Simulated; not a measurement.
SrTe:
Space group Fm-3m (No. 225); a = b = c = 6.706 Å, α = β = γ = 90.00°

```json
[
 {"atom": "Sr", "site": "4a", "symmetry": "m-3m", "x": "0.0000", "y": "0.0000", "z": "0.0000"},
 {"atom": "Te", "site": "4b", "symmetry": "m-3m", "x": "0.5000", "y": "0.5000", "z": "0.5000"}
]
```
(The calculation used a cell of 2 atoms; values per cell refer to that cell.)

Relaxed with r²SCAN.

### Question
Give the optical modes at the zone centre with their infrared and Raman activity from DFPT, DFT-r²SCAN with PAW potentials.

### Answer
Transverse frequencies, without the LO–TO term; a row sums one degenerate level.

```csv
ω (cm⁻¹),degeneracy,IR ((D/Å)²/amu),Raman (Å⁴/amu),activity,symmetry
117,3,7.46,0,IR,T1u
```

### Question
How high does the top mode go among those that the LO–TO term moves?

### Answer
164 cm⁻¹ for q along x.

The cell was relaxed with r²SCAN under the symmetry of its start; of distortions, only those at the zone centre were tested. Scalar-relativistic: spin–orbit coupling is off unless named, which matters more the heavier the elements.

Potentials: the later of the program's two PAW sets.
